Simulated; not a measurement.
### Question
Monolayer Y₂C (1T M2X-type, P-3m1 in the vacuum cell, 3 atoms) is relaxed with r²SCAN+D4 in a plane-wave PAW code. What in-plane lattice and thickness result?

### Answer
a = 3.574 Å; 2.67 Å between the outermost nuclei.

Electronic character: metallic. Work function: 3.97 eV.

The layer was typed in or built on a layer type; whether it exists free-standing was not checked. The cell was relaxed with r²SCAN+D4 under the symmetry of its start; whether a distortion lowers the energy is not shown. The run was spin-polarised and kept a weak magnetisation (net 0.15 μB per cell, absolute 0.65 μB); whether this is the lowest magnetic state was not checked. Other orbital occupations within this spin state were not tried.

Potentials: the later of the program's two PAW sets.
